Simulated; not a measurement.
Input file for the program:

Input:
```yaml
crystal:
  lattice:
    - [4.4357856447, -3.5529605747, 0.0]
    - [4.4357856447, 3.5529605747, 0.0]
    - [0.0, 0.0, 9.002985989]
  atoms:
    - { symbol: Zr, position: [0.7040854342, 0.7040854342, 0.0] }
    - { symbol: Zr, position: [0.2959145658, 0.2959145658, 0.0] }
    - { symbol: Zr, position: [0.2959145658, 0.2959145658, 0.5] }
    - { symbol: Zr, position: [0.7040854342, 0.7040854342, 0.5] }
    - { symbol: Zr, position: [0.8590494416, 0.1409505584, 0.25] }
    - { symbol: Zr, position: [0.1409505584, 0.8590494416, 0.75] }
    - { symbol: Ga, position: [0.4194034572, 0.9962232132, 0.25] }
    - { symbol: Ga, position: [0.5805965428, 0.0037767868, 0.75] }
    - { symbol: Ga, position: [0.9962232132, 0.4194034572, 0.75] }
    - { symbol: Ga, position: [0.0037767868, 0.5805965428, 0.25] }
    - { symbol: Ga, position: [0.4784621602, 0.5215378398, 0.25] }
    - { symbol: Ga, position: [0.5215378398, 0.4784621602, 0.75] }
    - { symbol: Ga, position: [0.1823763613, 0.8176236387, 0.0510506406] }
    - { symbol: Ga, position: [0.8176236387, 0.1823763613, 0.9489493594] }
    - { symbol: Ga, position: [0.8176236387, 0.1823763613, 0.5510506406] }
    - { symbol: Ga, position: [0.1823763613, 0.8176236387, 0.4489493594] }
kpoints:
  mp_grid: { grid: [8, 8, 5] }
hamiltonian:
  xc: r2scan
  pseudopotentials: { kind: paw }
scf:
  occupations: { method: gaussian, width: 0.1 }
relax:
  f_tol: 0.01
  max_steps: 60
  cell: { stress_tol: 0.015 }
output: { eigenvalues: true }
```

Output (shortened):

```
Pseudopotential: Zr, paw, valence charge 12
Pseudopotential: Ga, paw, valence charge 13
Functional definition: r2SCAN
Crystal: 16 atoms, lattice volume = 283.777 Å³
Basis set: ecut = 500 eV, 7217 PW (Γ), exchange–correlation on 180×180×288 points (64 copies of the dense FFT grid, shifted against one another)
Bands: 122, of which v1, the nominal top of the filled ones, is band 101 counted from 1 (100 counted from 0)
Symmetry: 8 space group operations
Space group: Cmcm (ITA 63), of the structure as read, at distance tolerance 6.6e-5 Å
k-points: 63 of 320
SCF iter   1: F=—  HF=-63083.551408 eV  |F-HF|=—  |Δ(HF+E_count)|=         —  Δρ=1.09e-2  dr2=4.77e-1  dr2_τ=5.71e-2  ethr=1.77e-3  ⟨swp⟩=5.9  Hψ=31044  notcnv=0  defer=16
preconditioner: auto → Kerker (q_TF=auto, 2.578 Å⁻¹)
SCF iter   2: F=—  HF=-63083.692663 eV  |F-HF|=—  |Δ(HF+E_count)|=   1.41e-1  Δρ=4.57e-3  dr2=9.21e-2  dr2_τ=4.07e-3  ethr=2.36e-4  ⟨swp⟩=2.0  Hψ=14239  notcnv=0  defer=864
SCF iter   3: F=—  HF=-63083.681294 eV  |F-HF|=—  |Δ(HF+E_count)|=   1.14e-2  Δρ=2.87e-3  dr2=2.88e-2  dr2_τ=9.01e-4  ethr=4.56e-5  ⟨swp⟩=2.3  Hψ=13253  notcnv=0  defer=864
SCF iter   4: F=—  HF=-63083.679389 eV  |F-HF|=—  |Δ(HF+E_count)|=   1.91e-3  Δρ=6.89e-4  dr2=1.23e-3  dr2_τ=7.70e-5  ethr=1.42e-5  ⟨swp⟩=3.0  Hψ=13078  notcnv=0  defer=864
SCF iter   5: F=—  HF=-63083.680021 eV  |F-HF|=—  |Δ(HF+E_count)|=   6.32e-4  Δρ=2.07e-4  dr2=1.50e-4  dr2_τ=1.03e-5  ethr=6.08e-7  ⟨swp⟩=2.0  Hψ=13189  notcnv=0  defer=864
SCF iter   6: F=—  HF=-63083.680090 eV  |F-HF|=—  |Δ(HF+E_count)|=   6.83e-5  Δρ=5.62e-5  dr2=1.44e-5  dr2_τ=1.77e-6  ethr=7.43e-8  ⟨swp⟩=2.0  Hψ=12808  notcnv=0  defer=864
SCF iter   7: F=—  HF=-63083.680091 eV  |F-HF|=—  |Δ(HF+E_count)|=   1.50e-6  Δρ=2.80e-5  dr2=2.07e-6  dr2_τ=2.69e-8  ethr=7.13e-9  ⟨swp⟩=2.0  Hψ=12543  notcnv=0  defer=864
SCF iter   8: F=—  HF=-63083.680090 eV  |F-HF|=—  |Δ(HF+E_count)|=   7.84e-7  Δρ=1.39e-5  dr2=7.35e-7  dr2_τ=1.42e-8  ethr=1.03e-9  ⟨swp⟩=2.0  Hψ=11672  notcnv=0  defer=864
SCF iter  10: F=-63083.680090 eV  HF=-63083.680090 eV  |F-HF|=1.29e-9  |Δ(HF+E_count)|=   1.43e-8  Δρ=9.65e-7  dr2=4.69e-9  dr2_τ=1.15e-10  ethr=4.95e-11  ⟨swp⟩=9.2  Hψ=28611  notcnv=0
SCF 1 converged in 10 iterations: F = -63083.680090 eV  dr2 = 4.69e-9
relax step   1: F+E_penalty+E_count = -63083.68009039 eV  Δ(F+E_penalty+E_count) = +0.000e0 eV  max|allowed force component| = 1.546e-2 eV/Å  Δτ_max = 0.0000 Å  P = +0.003 GPa  Ω = 283.777 Å³  (10 SCF iters, dr2 threshold 1.00e-7 eV, accepted)
Crystal: 16 atoms, lattice volume = 283.763 Å³
Basis set: ecut = 500 eV, 7201 PW (Γ), exchange–correlation on 180×180×288 points (64 copies of the dense FFT grid, shifted against one another)
iter 1 solved again at ethr=4.93e-7 eV; its pass at ethr=3.10e-3 eV (dr2=9.97e-4 eV) is discarded
SCF iter   1: F=—  HF=-63083.677070 eV  |F-HF|=—  |Δ(HF+E_count)|=         —  Δρ=4.61e-4  dr2=9.95e-4  dr2_τ=4.95e-3  ethr=4.93e-7  ⟨swp⟩=2.0  Hψ=30442  notcnv=0
preconditioner: auto → Kerker (q_TF=auto, 2.578 Å⁻¹)
SCF iter   2: F=—  HF=-63083.680222 eV  |F-HF|=—  |Δ(HF+E_count)|=   3.15e-3  Δρ=2.52e-4  dr2=2.95e-4  dr2_τ=7.00e-6  ethr=4.93e-7  ⟨swp⟩=2.0  Hψ=14055  notcnv=0
SCF iter   3: F=—  HF=-63083.680208 eV  |F-HF|=—  |Δ(HF+E_count)|=   1.44e-5  Δρ=8.46e-5  dr2=4.29e-5  dr2_τ=1.40e-6  ethr=1.46e-7  ⟨swp⟩=2.0  Hψ=8956  notcnv=0
SCF iter   4: F=—  HF=-63083.680208 eV  |F-HF|=—  |Δ(HF+E_count)|=   4.51e-7  Δρ=3.05e-5  dr2=2.84e-6  dr2_τ=1.60e-7  ethr=2.13e-8  ⟨swp⟩=2.1  Hψ=12795  notcnv=0
SCF iter   5: F=—  HF=-63083.680209 eV  |F-HF|=—  |Δ(HF+E_count)|=   6.63e-7  Δρ=1.76e-5  dr2=8.56e-7  dr2_τ=2.51e-8  ethr=1.41e-9  ⟨swp⟩=2.0  Hψ=12522  notcnv=0
SCF iter   6: F=—  HF=-63083.680208 eV  |F-HF|=—  |Δ(HF+E_count)|=   3.65e-7  Δρ=5.60e-6  dr2=1.17e-7  dr2_τ=3.39e-9  ethr=4.24e-10  ⟨swp⟩=2.0  Hψ=12534  notcnv=0
SCF iter   7: F=-63083.680208 eV  HF=-63083.680208 eV  |F-HF|=4.80e-10  |Δ(HF+E_count)|=   3.37e-8  Δρ=1.35e-6  dr2=5.73e-9  dr2_τ=5.31e-10  ethr=5.38e-11  ⟨swp⟩=4.3  Hψ=22245  notcnv=0
SCF 2 converged in 7 iterations: F = -63083.680208 eV  dr2 = 5.73e-9
relax step   2: F+E_penalty+E_count = -63083.68020840 eV  Δ(F+E_penalty+E_count) = -1.180e-4 eV  max|allowed force component| = 2.560e-2 eV/Å  Δτ_max = 0.0038 Å  P = -0.002 GPa  Ω = 283.763 Å³  energy of the carried Pulay correction = +7.887e-6 eV  (7 SCF …
Crystal: 16 atoms, lattice volume = 283.764 Å³
iter 1 solved again at ethr=2.07e-7 eV; its pass at ethr=3.10e-3 eV (dr2=4.19e-4 eV) is discarded
SCF iter   1: F=—  HF=-63083.678928 eV  |F-HF|=—  |Δ(HF+E_count)|=         —  Δρ=2.56e-4  dr2=4.12e-4  dr2_τ=2.85e-3  ethr=2.07e-7  ⟨swp⟩=2.0  Hψ=29663  notcnv=0
preconditioner: auto → Kerker (q_TF=auto, 2.578 Å⁻¹)
SCF iter   2: F=—  HF=-63083.680575 eV  |F-HF|=—  |Δ(HF+E_count)|=   1.65e-3  Δρ=1.43e-4  dr2=1.37e-4  dr2_τ=2.07e-6  ethr=2.04e-7  ⟨swp⟩=2.0  Hψ=14057  notcnv=0
SCF iter   3: F=—  HF=-63083.680557 eV  |F-HF|=—  |Δ(HF+E_count)|=   1.81e-5  Δρ=4.65e-5  dr2=1.82e-5  dr2_τ=5.63e-7  ethr=6.76e-8  ⟨swp⟩=2.0  Hψ=8965  notcnv=0
SCF iter   4: F=—  HF=-63083.680538 eV  |F-HF|=—  |Δ(HF+E_count)|=   1.84e-5  Δρ=2.13e-5  dr2=1.28e-6  dr2_τ=9.02e-8  ethr=8.99e-9  ⟨swp⟩=2.0  Hψ=10148  notcnv=0
SCF iter   5: F=—  HF=-63083.680539 eV  |F-HF|=—  |Δ(HF+E_count)|=   1.08e-7  Δρ=1.30e-5  dr2=4.70e-7  dr2_τ=2.26e-8  ethr=6.32e-10  ⟨swp⟩=2.0  Hψ=12385  notcnv=0
SCF iter   6: F=-63083.680538 eV  HF=-63083.680538 eV  |F-HF|=2.21e-9  |Δ(HF+E_count)|=   3.34e-8  Δρ=3.40e-6  dr2=4.36e-8  dr2_τ=1.43e-9  ethr=2.29e-11  ⟨swp⟩=3.2  Hψ=30983  notcnv=0
SCF 3 converged in 6 iterations: F = -63083.680538 eV  dr2 = 4.36e-8
relax step   3: F+E_penalty+E_count = -63083.68053850 eV  Δ(F+E_penalty+E_count) = -3.301e-4 eV  max|allowed force component| = 5.133e-3 eV/Å  Δτ_max = 0.0034 Å  P = +0.001 GPa  Ω = 283.764 Å³  energy of the carried Pulay correction = +6.935e-6 eV  (6 SCF …
Crystal: 16 atoms, lattice volume = 283.764 Å³
iter 1 solved again at ethr=6.30e-9 eV; its pass at ethr=3.10e-3 eV (dr2=1.27e-5 eV) is discarded
SCF iter   1: F=—  HF=-63083.680536 eV  |F-HF|=—  |Δ(HF+E_count)|=         —  Δρ=1.20e-5  dr2=5.40e-8  dr2_τ=4.22e-8  ethr=6.30e-9  ⟨swp⟩=3.0  Hψ=53634  notcnv=0
preconditioner: auto → Kerker (q_TF=auto, 2.578 Å⁻¹)
SCF iter   2: F=—  HF=-63083.680538 eV  |F-HF|=—  |Δ(HF+E_count)|=   1.80e-6  Δρ=6.31e-6  dr2=2.62e-8  dr2_τ=1.76e-8  ethr=2.67e-11  ⟨swp⟩=2.0  Hψ=14034  notcnv=0
SCF iter   3: F=—  HF=-63083.680539 eV  |F-HF|=—  |Δ(HF+E_count)|=   6.50e-7  Δρ=1.06e-6  dr2=3.58e-9  dr2_τ=2.95e-10  ethr=1.30e-11  ⟨swp⟩=2.0  Hψ=13674  notcnv=0
SCF iter   4: F=—  HF=-63083.680539 eV  |F-HF|=—  |Δ(HF+E_count)|=   2.45e-8  Δρ=1.22e-6  dr2=7.04e-10  dr2_τ=7.07e-10  ethr=1.77e-12  ⟨swp⟩=2.0  Hψ=13139  notcnv=0
SCF iter   5: F=—  HF=-63083.680539 eV  |F-HF|=—  |Δ(HF+E_count)|=   2.60e-8  Δρ=1.71e-7  dr2=7.40e-11  dr2_τ=3.01e-11  ethr=1.00e-12  ⟨swp⟩=2.3  Hψ=13117  notcnv=0
SCF iter   6: F=-63083.680539 eV  HF=-63083.680539 eV  |F-HF|=1.46e-11  |Δ(HF+E_count)|=  3.13e-10  Δρ=5.17e-8  dr2=7.74e-12  dr2_τ=4.88e-13  ethr=1.00e-12  ⟨swp⟩=5.3  Hψ=34065  notcnv=0
SCF 4 converged in 6 iterations: F = -63083.680539 eV  dr2 = 7.74e-12
relax step   4: F+E_penalty+E_count = -63083.68053879 eV  Δ(F+E_penalty+E_count) = -2.941e-7 eV  max|allowed force component| = 5.147e-3 eV/Å  Δτ_max = 0.0000 Å  P = +0.001 GPa  Ω = 283.764 Å³  stress off target by 1.39e-2 GPa  SCF on the basis re-selected at …
basis re-selected at this cell: Δ(F+E_penalty+E_count) = -2.941e-7 eV, ΔP = +0.000 GPa vs the last step
the relaxation is at rest under the 8 symmetry operations that the run kept from its start: a minimum is not shown …
SCF converged after 6 iterations
Free energy (F): -63083.680539 eV
Harris-Foulkes:  -63083.680539 eV  (|F-HF|=1.46e-11)
Internal energy: -63083.649418 eV  (E = F + TS)
E sigma→0 (E₀):  -63083.664978 eV
Entropy (-TS):   -0.031121 eV (-1.945 meV/atom)
Fermi energy:    13.616604 eV
--- Per-component energies (eV) ---
  E_band       = -595.342805
  E_kinetic    = 3157.141488
  E_local      = -20904.927932  (includes V_loc(G=0)·N_el)
  E_nonlocal   = 4719.546601
  E_hartree    = 9445.023445
  E_xc         = -1572.061868
  E_vxc        = -1883.867947  (∫ρ·V_xc dr)
  E_paw        = -37833.982402  (= ΣΔE_a)
  E_vpaw       = -4681.680543  (= ΣTr[D̂ρ^β])
  E_aug_tail   = -0.000359  (compensation charges beyond the density's cutoff)
  E_vtau       = 108.398984  (kinetic-family band-sum trace: ∫τ·v_τ [+ j·A + Jᵃ·Aᵃ] dr)
  E_ewald      = -20086.869243
  E_core_change = -7.519148  (= ΣΔE_core)
  E_smearing   = -0.031121  (= −TS)
  E_closure    = 0.000000  (closes the sum)
  Σ components = -63083.680539   (vs F -63083.680539, Δ=0.00e0)
  [band-id]    e_kinetic+e_local+e_nonlocal+2·e_hartree+e_vxc+e_vpaw+e_augmentation_tail+e_vtau = -595.342817   (vs E_band -595.342805, Δ=-1.25e-5)
--- Forces (eV/Å), atoms counted from 1 ---
  atom   1  Zr     0.00514740     0.00000000     0.00000000
  atom   2  Zr    -0.00514740     0.00000000     0.00000000
  atom   3  Zr    -0.00514740     0.00000000     0.00000000
  atom   4  Zr     0.00514740     0.00000000     0.00000000
  atom   5  Zr     0.00000000     0.00033267     0.00000000
  atom   6  Zr     0.00000000    -0.00033267     0.00000000
  atom   7  Ga     0.00025895     0.00037936     0.00000000
  atom   8  Ga    -0.00025895    -0.00037936     0.00000000
  atom   9  Ga     0.00025895    -0.00037936     0.00000000
  atom  10  Ga    -0.00025895     0.00037936     0.00000000
  atom  11  Ga     0.00000000     0.00078278     0.00000000
  atom  12  Ga     0.00000000    -0.00078278     0.00000000
  atom  13  Ga     0.00000000     0.00293747    -0.00187249
  atom  14  Ga     0.00000000    -0.00293747     0.00187249
  atom  15  Ga     0.00000000    -0.00293747    -0.00187249
  atom  16  Ga     0.00000000     0.00293747     0.00187249
  max |Σ_I F_I| component: 1.56e-17 eV/Å
--- Stress (GPa, compression-positive) ---
        0.013925       0.000000       0.000000
        0.000000       0.001868       0.000000
        0.000000       0.000000      -0.011994
  P = ⅓ Tr σ = 0.0013 GPa (0.013 kbar)
--- Band table (eV; the first three rows and the last of 63) ---
  k-point 0: bands = ["-37.2179", "-37.2168", "-37.2011", "-37.2006", "-36.7728", "-36.7727", "-14.6548", "-14.6482", "-14.6382", "-14.6348", "-14.6085", "-14.5945", "-14.5882", "-14.5867", "-14.5158", "-14.4998", "-14.4800", "-14.4771", "-14.1992", …
  k-point 1: bands = ["-37.2178", "-37.2169", "-37.2011", "-37.2007", "-36.7728", "-36.7727", "-14.6530", "-14.6472", "-14.6392", "-14.6369", "-14.6065", "-14.5937", "-14.5889", "-14.5886", "-14.5142", "-14.5013", "-14.4797", "-14.4773", "-14.1987", …
  k-point 2: bands = ["-37.2175", "-37.2172", "-37.2009", "-37.2008", "-36.7728", "-36.7727", "-14.6482", "-14.6448", "-14.6421", "-14.6417", "-14.6013", "-14.5946", "-14.5918", "-14.5899", "-14.5100", "-14.5051", "-14.4789", "-14.4781", "-14.1972", …
  k-point 62: bands = ["-37.2114", "-37.2112", "-37.2067", "-37.2065", "-36.7729", "-36.7728", "-14.6629", "-14.6588", "-14.6432", "-14.6309", "-14.6186", "-14.6132", "-14.6053", "-14.6007", "-14.4974", "-14.4945", "-14.4678", "-14.4673", "-14.1992", …
--- Relaxed structure (3 steps of the walk, 3 accepted, 1 SCFs on fresh bases) ---
  F+E_penalty+E_count = -63083.68053879 eV   max|allowed force component| = 5.147e-3 eV/Å   (the final SCF, on the basis selected at the relaxed cell)
  cell:  # Å, volume = 283.7643 Å³
    - [4.433239870226562, -3.5497261812319305, 0.0]
    - [4.433239870226562, 3.5497261812319305, 0.0]
    - [0.0, 0.0, 9.015955061278067]
  atoms:
    - { symbol: Zr, position: [0.7041295613436153, 0.7041295613436153, 0.0] }
    - { symbol: Zr, position: [0.29587043865638485, 0.29587043865638485, 0.0] }
    - { symbol: Zr, position: [0.29587043865638485, 0.29587043865638485, 0.5] }
    - { symbol: Zr, position: [0.7041295613436153, 0.7041295613436153, 0.5] }
    - { symbol: Zr, position: [0.8587833759878218, 0.14121662401217816, 0.25] }
    - { symbol: Zr, position: [0.14121662401217816, 0.8587833759878218, 0.75] }
    - { symbol: Ga, position: [0.4192357934396147, 0.9964945585033393, 0.25] }
    - { symbol: Ga, position: [0.5807642065603853, 0.0035054414966605996, 0.75] }
    - { symbol: Ga, position: [0.9964945585033393, 0.4192357934396147, 0.75] }
    - { symbol: Ga, position: [0.0035054414966605996, 0.5807642065603853, 0.25] }
    - { symbol: Ga, position: [0.47824337085371754, 0.5217566291462825, 0.25] }
    - { symbol: Ga, position: [0.5217566291462825, 0.47824337085371754, 0.75] }
    - { symbol: Ga, position: [0.182227502763335, 0.817772497236665, 0.05116036358257335] }
    - { symbol: Ga, position: [0.817772497236665, 0.182227502763335, 0.9488396364174267] }
    - { symbol: Ga, position: [0.817772497236665, 0.182227502763335, 0.5511603635825735] }
    - { symbol: Ga, position: [0.182227502763335, 0.817772497236665, 0.4488396364174267] }
```

Cost: about 16 core-minutes (a rough figure) on shared cores.

The first step of the workflow began from a Materials Project structure, measured or hypothetical; the Crystallography Open Database copy checked does not list it. Its standing as an ambient phase is unchecked. The cell was relaxed with r²SCAN under the symmetry of its start; whether a distortion lowers the energy is not shown. The run is not spin-polarised. Scalar-relativistic: spin–orbit coupling is off unless named, which matters more the heavier the elements.

Potentials: the later of the program's two PAW sets.

The program is a plane-wave DFT code.
